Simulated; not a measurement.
A starting guess for TaSi:

```xyz
2
Lattice="0.0000 2.7640 2.7640 2.7640 0.0000 2.7640 2.7640 2.7640 0.0000" Properties=species:S:1:pos:R:3 pbc="T T T"
Si     0.0000     0.0000     0.0000
Ta     2.7640     2.7640     2.7640
```

### Question
What pressure does PBE (plane waves, PAW) find here?

### Answer
-22.2 GPa.

### Question
Cell and atoms are relaxed under the start's symmetry. What changes?

### Answer
The volume shrinks by 19.2 % and the energy changes by -337 meV/atom; space group Fm-3m. Structure at the end of this first relaxation, on a coarse k-mesh:
```xyz
2
Lattice="0.0000 2.5745 2.5745 2.5745 0.0000 2.5745 2.5745 2.5745 0.0000" Properties=species:S:1:pos:R:3 pbc="T T T"
Si     0.0000     0.0000     0.0000
Ta     2.5745     2.5745     2.5745
```

The cell is a constructed one: a structure type filled with these elements; neither database checked (COD, Materials Project) lists it. Its standing as an ambient phase is unchecked. Symmetry was held in the PBE relaxation; whether a distortion lowers the energy is not shown. The run is not spin-polarised. Scalar-relativistic: spin–orbit coupling is off unless named, which matters more the heavier the elements.

Potentials: the later of the program's two PAW sets.
